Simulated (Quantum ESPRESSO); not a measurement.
## NaB3H8 (changed cell): field gradients at the nuclei

```
NaB3H8
1.0
    4.76103     0.00000     0.00000
    0.00000     8.51611     0.00000
    0.00000     0.00000     5.86444
Na B H
2 6 16
Direct
  0.50000   0.50000   0.96581
  0.00000   0.00000   0.03419
  0.00000   0.50000   0.51483
  0.50000   0.00000   0.48517
  0.50000   0.89522   0.74943
  0.50000   0.10478   0.74943
  0.00000   0.60478   0.25057
  0.00000   0.39522   0.25057
  0.50000   0.83733   0.54935
  0.50000   0.16267   0.54935
  0.00000   0.66267   0.45065
  0.00000   0.33733   0.45065
  0.78488   0.50000   0.62465
  0.21512   0.50000   0.62465
  0.28488   0.00000   0.37535
  0.71512   0.00000   0.37535
  0.21326   0.66298   0.17528
  0.78674   0.33702   0.17528
  0.71326   0.83702   0.82472
  0.28674   0.16298   0.82472
  0.28674   0.83702   0.82472
  0.71326   0.16298   0.82472
  0.78674   0.66298   0.17528
  0.21326   0.33702   0.17528
```
The cell was made here from a computed Materials Project entry: strained by -2 % along the third axis of the standard frame and by +1 % across it, atoms relaxed (PBE without dispersion, pw.x of a modified build of Quantum ESPRESSO, symmetry kept). The parent is NaB3H8 in Pmmn; whether this form has been observed was not checked. Stability against distortions was not tested.

Principal values are ordered |Vxx| ≤ |Vyy| ≤ |Vzz|, η = (Vxx − Vyy)/Vzz, and C_Q = eQVzz/h is given by its size. Cores are frozen. Against all-electron runs on small test molecules, this scheme's |Vzz| missed by +19 % on B, −3 to +1 % on H. Na had no test against all-electron runs.

Quadrupole moments taken as inputs (sizes, barn, from the tables of PySCF and pymatgen): ²³Na 0.104, ¹¹B 0.0406, ²H 0.00286.

**Question.** What do the calculations give at each independent site (field gradients by a PBE PAW density (pw.x of Quantum ESPRESSO, JTH datasets) with the all-electron reconstruction of Petrilli and co-workers, 30 Ha, k-mesh 5×3×4 through Γ)?

**Answer.** 
```tsv
site	site symmetry	Vzz (a.u.)	η_Q	∣C_Q∣ (MHz)
Na (atoms 1, 2)	mm2	-0.036	0.72	0.87 (²³Na)
B1 (atoms 3, 4)	mm2	0.214	0.68	2.04 (¹¹B)
B2 (atoms 5, 6, 7, 8)	m	0.119	0.32	1.14 (¹¹B)
H1 (atoms 9, 10, 11, 12)	m	0.118	0.88	0.079 (²H)
H2 (atoms 13, 14, 15, 16)	m	0.203	0.01	0.14 (²H)
H3 (atoms 17, 18, 19, 20, 21, 22, …)	1	0.192	0.03	0.13 (²H)
```
